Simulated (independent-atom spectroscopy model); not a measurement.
Simulated ion backscattering from a thin film (Rutherford cross sections with L'Ecuyer screening, mean atomic weights, no energy loss or resonances); ideal resolution, and atoms about as light as the ion give no peak. Conditions: 1.5 MeV ⁴He ions, scattering angle 165°.

Question: Every element of the compound shows at least one peak. Which elements are present, and in what ratio?

| energy (keV) | relative intensity |
| --- | --- |
| 549 | 79.7 |
| 780 | 27.5 |
| 916 | 100.0 |

In this model the signal per atom, relative to the largest, is 0.228 for the peak at 549, 0.550 for the peak at 780, 1.00 for the peak at 916.

Answer: MgS₂O₇. Assignments: 549 O, 780 Mg, 916 S. Intensity over signal per atom gives O 79.7/0.228 ≈ 350, Mg 27.5/0.550 ≈ 50, S 100.0/1.00 ≈ 100, in the ratio 7 : 1 : 2.
